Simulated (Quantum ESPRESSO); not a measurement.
```yaml
crystal:
  lattice:
    - [4.28339, 0.00000, 0.00000]
    - [-2.14169, 3.70952, 0.00000]
    - [0.00000, 0.00000, 7.64200]
  atoms:
    - { symbol: Li, position: [0.00000, 0.00000, 0.25000] }
    - { symbol: Li, position: [0.00000, 0.00000, 0.75000] }
    - { symbol: Li, position: [0.33333, 0.66667, 0.58777] }
    - { symbol: Li, position: [0.66667, 0.33333, 0.41948] }
    - { symbol: Li, position: [0.66667, 0.33333, 0.08052] }
    - { symbol: Li, position: [0.33333, 0.66667, 0.91223] }
    - { symbol: As, position: [0.33333, 0.66667, 0.25000] }
    - { symbol: P, position: [0.66667, 0.33333, 0.75000] }
```
The cell was made here from a computed Materials Project entry: one of 2 P replaced by As, cell and atoms relaxed (PBE without dispersion, pw.x of a modified build of Quantum ESPRESSO, symmetry kept). The parent is Li3P in P6₃/mmc; whether this form has been observed was not checked. The swapped cell is a model, not a known phase. Stability against distortions was not tested.

A lattice sum over point charges, one formal value an element (Li +1, P -3, As -3), with no Sternheimer factor, costs far less than a self-consistent run. Taken along the main axis of each site's self-consistent tensor, it gives:

```tsv
site	V along that axis, point charges (a.u.)
Li1 (atom 1)	0.069
Li2 (atom 2)	0.065
As (atom 7)	-0.002
P (atom 8)	-0.003
```

Task: How do the values of PBE PAW (JTH datasets; density from pw.x of Quantum ESPRESSO, gradients reconstructed from it by a script) compare?

Result: 
```tsv
site	Vzz, PAW (a.u.)	PAW over point charges
Li1	0.031	0.4
Li2	0.032	0.5
As	0.403	–
P	0.073	–
```
  Cores are frozen. Against all-electron runs on small test molecules, this scheme's |Vzz| missed by +6 % on Li, −8 % on As. P had no test against all-electron runs.
